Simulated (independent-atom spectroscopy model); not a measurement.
Calculated for a thin film: kinematic factor at the mean atomic weight, Rutherford cross section in the laboratory frame with L'Ecuyer screening, area = atoms × cross section. Energy loss, isotope splitting and nuclear resonances are left out, resolution is ideal, and atoms about as light as the ion give no peak. Conditions: 2 MeV ⁷Li ions, scattering angle 170°.

Q: Which composition gives this spectrum?

| energy (keV) | relative intensity |
| --- | --- |
| 615 | 1.1 |
| 991 | 10.6 |
| 1242 | 100.0 |

In this model the signal per atom, relative to the largest, is 0.160 for the peak at 615, 0.495 for the peak at 991, 1.00 for the peak at 1242.

A. Ca₃Mg₂Ni₁₃
B. Ca₃MgNi₁₄
C. CaMgNi₄
D. CaMg₂Ni₉

A: B. Assignments: 615 Mg, 991 Ca, 1242 Ni. Intensity over signal per atom gives Mg 1.1/0.160 ≈ 7.1, Ca 10.6/0.495 ≈ 21, Ni 100.0/1.00 ≈ 100, in the ratio 1 : 3 : 14.
